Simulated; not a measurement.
Consider the following.

ZnInGaO4:
```xyz
7
Lattice="1.6576 0.9570 8.5841 -1.6576 0.9570 8.5841 0.0000 -1.9140 8.5841" Properties=species:S:1:pos:R:3 pbc="T T T"
Zn     0.0000     0.0000     5.6318
In     0.0000     0.0000     0.0759
Ga     0.0000     0.0000    20.2705
O      0.0000     0.0000     7.5997
O      0.0000     0.0000    18.3160
O      0.0000     0.0000     3.1203
O      0.0000     0.0000    22.2429
```

This is the PBEsol-relaxed structure. Tensor components refer to the Cartesian frame of this cell.

Question: All from plane-wave PAW PBEsol, unless another level is named. Estimate the formation energy from the elements (no fitted shifts).

Answer: -1.66 eV/atom.

Question: And the electron effective mass with spin–orbit coupling?

Answer: 0.18, 0.19, 0.19 mₑ (principal values).

Question: Predict the hole effective mass with spin–orbit coupling.

Answer: 0.68 along x (mₑ).

Space group R3m. Symmetry was held in the PBEsol relaxation. The references are the lowest solids computed at this level, not always the standard phases (solids in place of the gases). Spin–orbit coupling is left out wherever it is not named.

Potentials: the earlier of the program's two PAW sets. The files were generated under PBE; for other functionals the program regenerates the frozen cores, and for LDA and PBEsol the local potential too.

Edges and masses are those of Kohn–Sham bands, whose gap is no quasiparticle gap.
